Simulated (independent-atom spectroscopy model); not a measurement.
# Angle-resolved photoemission from 1.2 nm Si on GaN

Model calculation of the angle-resolved photoelectron peak ratio of a uniform film on a substrate, with effective attenuation lengths from TPP-2M inelastic mean free paths (nominal band gaps) corrected for elastic scattering by the single-scattering albedo, Dirac-Hartree-Slater cross sections, magic-angle geometry in the dipole approximation. Angles are from the surface normal. Film Si (2.28 g/cm³) on GaN (6.15 g/cm³), photon energy 1486.7 eV, peaks Si 2s (film) and Ga 2p3/2 (substrate).

Attenuation lengths: 2.76 nm for the film peak in the film, 0.950 nm for the substrate peak in the film and 0.707 nm in the substrate.

The ratio is R = R∞·[1 − exp(−d/(L_f cos θ))]/exp(−d/(L_s cos θ)), with L_f and L_s the first two lengths and R∞ = 0.1941 the ratio of the bulk signals, which holds the third.

```tsv
emission angle (°)	film/substrate ratio
0	0.242
10	0.249
20	0.275
30	0.329
40	0.436
45	0.531
50	0.680
55	0.931
```
